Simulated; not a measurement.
Y$_{2}$F$_{2}$N:
```xyz
5
Lattice="3.4634 0.0000 0.0000 -1.7317 2.9994 0.0000 0.0000 0.0000 37.0000" Properties=species:S:1:pos:R:3 pbc="T T F"
F      0.0000     1.9996    15.9186
Y      1.7317     0.9998    17.1693
N      0.0000     0.0000    18.5000
Y      0.0000     1.9996    19.8307
F      1.7317     0.9998    21.0814
```
The layer is periodic in x and y and isolated along z.

In-plane strain on the PBE-relaxed layer, atoms relaxed; DFT-PBE with PAW potentials. Strained cells keep their symmetry and size, so buckling under compression is not allowed; words on stability below refer to the unstrained layer.

| strain x / y (%) | ΔE (meV/atom) | tension xx (N/m) | tension yy (N/m) | thickness (Å) | work function (eV) |
|---|---|---|---|---|---|
| -4 / -4 | [?] | [?] | [?] | [?] | [?] |
| -2 / -2 | 9.7 | -3.89 | -3.89 | 5.25 | 3.30 |
| -1 / 0 | 0.9 | -1.46 | -0.40 | 5.18 | 3.14 |
| 0 / 0 | 0.0 | -0.01 | -0.01 | 5.16 | 3.10 |
| 1 / 0 | 0.9 | 1.40 | 0.36 | 5.14 | 3.05 |
| 2 / 2 | 9.0 | 3.36 | 3.36 | 5.08 | 2.93 |
| 4 / 4 | [?] | [?] | [?] | [?] | [?] |

### Question
Fill in the missing entries.

### Answer

- -4 / -4, ΔE (meV/atom): 40.3
- -4 / -4, tension xx (N/m): -8.35
- -4 / -4, tension yy (N/m): -8.35
- -4 / -4, thickness (Å): 5.34
- -4 / -4, work function (eV): 3.54
- 4 / 4, ΔE (meV/atom): 34.9
- 4 / 4, tension xx (N/m): 6.23
- 4 / 4, tension yy (N/m): 6.23
- 4 / 4, thickness (Å): 5.00
- 4 / 4, work function (eV): 2.78

Space group P-3m1 (M2XT2 MXene (fcc sites)-type). The layer was typed in or built on a layer type; whether it exists free-standing was not checked. The PBE relaxation kept the symmetry of its start; its stability against distortions is not shown here. The workflow began spin-polarised and lost its moments.

Potentials: the later of the program's two PAW sets.
